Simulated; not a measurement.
PbI₂ (space group R-3m)

```
PbI2
1.0
    2.27616     1.31414     7.05574
   -2.27616     1.31414     7.05574
    0.00000    -2.62829     7.05574
Pb I
1 2
Direct
  0.00000   0.00000   0.00000
  0.75613   0.75613   0.75613
  0.24387   0.24387   0.24387
```

The slice is a (-1 1 0 4) plane (indices of the conventional cell) through the point (0.000, 0.000, 0.000) (fractional), spanned by u = [1 0 -1] and v = [1 -1 1] in vectors of this cell: u (4.55 Å) and v (8.80 Å, at 90° to u). It covers one period; positions are fractions (u, v).

Computed with PBE-D3(BJ) (plane waves to 420 eV, PAW, scalar-relativistic). k mesh 9×9×9. These are valence fields of a PAW run, semicore shells included where kept as valence: close to a nucleus they are smooth pseudo fields. PbI2 was relaxed with its symmetry unable to fall. Spin-orbit coupling is left out, though I and Pb are heavy.

### Question
Sketch the valence electron density on this plane as a map.

### Answer
```
|88754333334578|
|77654433344567|
|66544444444456|
|44444555554444|
|33445667665443|
|23345689865433|
|22356799976532|
|22346799976432|
|12345688865432|
|12345566655432|
|01234455544321|
|00123344433210|
|00012233322100|
|00011222221100|
|00012233322100|
|00123344433210|
|01234455544321|
|12345566655432|
|12345688865432|
|22346799976432|
|22356799976532|
|23345689865433|
|33445667665443|
|44444555554444|
|66544444444456|
|77654433344567|
|88754333334578|
|98764322234678|
```
Scale: ten equal steps from -2.42 (start of '0') to 1.26 (end of '9'), in the order '0123456789'. Values: log₁₀ of the valence density in e/Å³. The map has 14 points along u (one character each, u = 0 at the left) and 28 along v (v = 0 in the bottom row). The scale is logarithmic, as a density can span decades between atoms and voids.
